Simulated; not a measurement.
# A decomposition energy, worked out: Sn3TeO2

Computed with DFT PBE, scalar-relativistic, plane waves, PAW. Settings: cutoff 420 eV, Γ-centred meshes spaced at most about 0.3 Å⁻¹, and about 0.25 Å⁻¹ or finer for metals (2π included), Gaussian smearing. No spin polarisation.

Formation energies are uncorrected and refer to the elements' standard structures at the same level (O₂ as a molecule). The references include grey tin.

All energies are static (0 K, no zero-point motion). No dispersion correction is applied, so the spacing and binding between layers, chains or molecules are poorly described (Sn3TeO2 P4/mmm, SnO P4/nmm). These runs have no spin–orbit coupling, which can matter for Te. The reference form of Te is held partly by dispersion forces, which this level lacks.

A trial structure of Sn3TeO2 (reached from: Al3Ni2Pt type (P4/mmm); relaxed: space group P4/mmm (No. 123), a = 3.131 Å, c = 13.555 Å) has a formation energy of -0.393 eV/atom. At its composition the lowest mixture among the elements and 13 reference phases computed alike (others may be missing) consists of these:

```
       phase             source  ΔE_f (eV/atom)
SnO (P4/nmm)                COD          -1.261
SnTe (Fm-3m)  Materials Project          -0.288
```

Question: Write the balanced decomposition and find its energy per atom, per formula unit and per mole of formula units.

Answer: Balancing Sn, Te and O gives Sn3TeO2 → 2 SnO + SnTe. The left side holds 6 atoms, and the products take 4/6 (SnO) and 2/6 (SnTe) of them. The mixture therefore lies at 4/6 × (-1.261) + 2/6 × (-0.288) = -0.937 eV/atom. The reaction energy is -0.937 − (-0.393) = -0.544 eV/atom. Times 6 atoms that is -3.264 eV per Sn3TeO2, and times 96.485 it is -315 kJ per mole of Sn3TeO2. Decomposition is downhill, so the trial structure is unstable against this mixture.
